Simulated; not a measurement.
Cd₅TeS₄ in space group I-4m2 (No. 119; Pearson symbol tI20) at seven volumes, LDA (plane waves, PAW), shape and atoms relaxed at each. One row is withheld.

```
V (Å³/atom)  P (GPa)  gap on the k-mesh (eV)
-----------  -------  ----------------------
23.186          7.29                    0.64
23.950          4.46                    0.55
24.715          2.04                    0.48
25.479          0.00                    0.41
26.244             ?                       ?
27.008         -3.18                    0.28
27.772         -4.41                    0.21
```

Problem. Fit the shown pressures and predict the withheld one.

Solution. P = (3/2)B₀(x^(7/2) − x^(5/2))[1 + (3/4)(B′ − 4)(x − 1)] with x = (V₀/V)^(2/3). Least squares on the six rows gives V₀ = 25.482 Å³/atom, B₀ = 62.3 GPa, B′ = 4.54. At V = 26.244, x = 0.9805 and P = -1.72 GPa. The run itself gave -1.73 GPa.

Problem. Do the same for the gap.

Solution. A parabola in y = ln(V/V₀) gives E_g = 0.41 + (-2.3)y + (1)y² eV; at y = 0.0295 that is 0.34 eV. The run gave 0.34 eV.

The first step of the workflow began from a Materials Project structure, measured or hypothetical; the Crystallography Open Database copy checked does not list it. Whether it is the stable phase at ambient conditions was not checked. The cell was relaxed with LDA under the symmetry of its start; whether a distortion lowers the energy is not shown. Spin–orbit coupling is left out wherever it is not named.

Potentials: the later of the program's two PAW sets.
